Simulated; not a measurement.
Is this Sn2AsSe stable against decomposition?

Computed with DFT PBE, scalar-relativistic, plane waves, PAW. Settings: cutoff 420 eV, Γ-centred meshes spaced at most about 0.3 Å⁻¹, and about 0.25 Å⁻¹ or finer for metals (2π included), Gaussian smearing. No spin polarisation.

The zero of energy is the elements' standard structures at the same level; no fitted shifts are applied. The references include grey tin.

All energies are static (0 K, no zero-point motion). Weakly bound directions are ill-defined at this level, which has no dispersion term (SnSe Pnma). In Sn2AsSe P4/mmm, Sn4As3 R-3m an odd number of electrons in the primitive cell allows no gap without spin; a larger cell or a magnetic state could open one. The reference forms of As and Se are held partly by dispersion forces, which this level lacks.

The competitors are the elements and 9 reference phases of this chemical system (from databases or known types, among them As2Se, As2Se3, As4Se3, AsSe, Sn3As4, Sn4As3, SnAs, SnSe), relaxed at the same level; other known phases may be missing.

The candidate was reached from: GdAgSn2 type (P4/mmm).

```cif
data_structure
_symmetry_space_group_name_H-M 'P 1'
_symmetry_Int_Tables_number 1
_cell_length_a 5.2003
_cell_length_b 5.2003
_cell_length_c 3.5358
_cell_angle_alpha 90.000
_cell_angle_beta 90.000
_cell_angle_gamma 90.000
_cell_volume 95.62
loop_
_atom_site_label
_atom_site_type_symbol
_atom_site_fract_x
_atom_site_fract_y
_atom_site_fract_z
_atom_site_occupancy
Sn1 Sn 0.00000 0.50000 0.50000 1
Sn2 Sn 0.50000 0.00000 0.50000 1
As1 As 0.50000 0.50000 0.00000 1
Se1 Se 0.00000 0.00000 0.00000 1
```

Problem. Is it stable, and against what?

Solution. Not stable. Its formation energy is 0.019 eV/atom. The lowest competing mixture at this composition is this:

```tsv
phase	space group	source	share of atoms	ΔE_f (eV/atom)
As	-	element	0.0625	-0.0005
Sn4As3	R-3m (No. 166)	Materials Project	0.4375	-0.074
SnSe	Pnma (No. 62)	Materials Project	0.5000	-0.438
```

The lowest database cell of As (-0.0005) lies slightly below the reference, hence the non-zero entry.

The mixture lies at -0.251 eV/atom, and the candidate lies 0.27 eV/atom above it. The candidate matches no cell in the subsets of the Crystallography Open Database and the Materials Project at hand. The margin is far too high for a likely synthesis.
